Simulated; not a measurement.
Al₂O₃:
```xyz
10
Lattice="2.3646 1.3652 4.2970 -2.3646 1.3652 4.2970 0.0000 -2.7304 4.2970" Properties=species:S:1:pos:R:3 pbc="T T T"
Al     0.0000     0.0000     4.5380
Al     0.0000     0.0000     1.9075
Al     0.0000     0.0000     8.3530
Al     0.0000     0.0000    10.9834
O     -0.9181     1.3652     7.5197
O     -0.7233    -1.4777     7.5197
O      1.6414     0.1125     7.5197
O      0.9181    -1.3652     5.3712
O      0.7233     1.4777     5.3712
O     -1.6414    -0.1125     5.3712
```

Cartesian axes are those of the cell as given.

Q: Give the high-frequency dielectric tensor and the Born effective charge tensors of the independent atoms from DFPT, the unnamed program at the LDA level (PAW).

A: 
ε∞:
```
3.25  0.00  0.00
0.00  3.25  0.00
0.00  0.00  3.21
```
Z* of atom 1 (Al), rows: field, columns: displacement, in e:
```
 2.97  -0.03   0.00
 0.03   2.97   0.00
 0.00   0.00   2.93
```
Z* of atom 5 (O), rows: field, columns: displacement, in e:
```
-2.08   0.00   0.00
 0.00  -1.88   0.26
 0.00   0.35  -1.95
```

Space group R-3c (corundum). Symmetry was held in the LDA relaxation; phonons on a q-mesh show no instability.

Potentials: the later of the program's two PAW sets.
